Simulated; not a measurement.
SiTe:
```yaml
crystal:
  lattice:
    - [4.91792, 0.00000, 0.00000]
    - [0.00000, 4.91792, 0.00000]
    - [0.00000, 0.00000, 3.93429]
  atoms:
    - { symbol: Si, position: [0.00000, 0.50000, 0.33068] }
    - { symbol: Si, position: [0.50000, 0.00000, 0.66932] }
    - { symbol: Te, position: [0.50000, 0.50000, 0.00000] }
    - { symbol: Te, position: [0.00000, 0.00000, 0.00000] }
```

Relaxed with LDA. Special points in fractions of this cell's reciprocal vectors: Γ (0.000, 0.000, 0.000); X (0.000, 0.500, 0.000); M (0.500, 0.500, 0.000); Z (0.000, 0.000, 0.500); R (0.000, 0.500, 0.500); A (0.500, 0.500, 0.500).

**Question.** List the band energies nearest the Fermi level at these points for the unnamed program at the LDA level (PAW).

**Answer.** In eV from the Fermi level; about four levels below and three above (degenerate sets whole), none deeper than 8.9 eV; points with the same levels are listed once.

```
k                    below                above
-  -----------------------  -------------------
Γ  -1.99 -1.98 -1.98 -0.03       0.44 2.46 3.39
X  -2.00 -2.00 -0.67 -0.67  1.48 1.48 3.70 3.70
M  -1.88 -1.88 -0.60 -0.60  0.28 0.28 0.93 0.93
Z  -2.92 -2.55 -2.13 -2.13       0.52 0.52 1.06
R  -3.62 -3.62 -1.62 -1.62  0.65 0.65 2.47 2.47
A  -5.25 -5.25 -4.45 -4.45  0.80 0.80 3.16 3.16
```

Space group P4/nmm. The start of the workflow was typed in or built on a structure type; neither database checked (COD, Materials Project) lists it. Its standing as an ambient phase is unchecked. The LDA relaxation kept the symmetry of its start; whether a distortion lowers the energy is not shown. The volume moved by -20 % from the start of the relaxation. Its formation energy is positive at this level, so the cell may be metastable or incomplete. The start was layered, but c shrank from 5.80 to 3.93 Å in the relaxation, which closed the gap between the layers. No dispersion correction was used. Scalar-relativistic: spin–orbit coupling is off unless named, which matters more the heavier the elements.

Potentials: the earlier of the program's two PAW sets. The files were generated under PBE; for other functionals the program regenerates the frozen cores, and for LDA and PBEsol the local potential too.
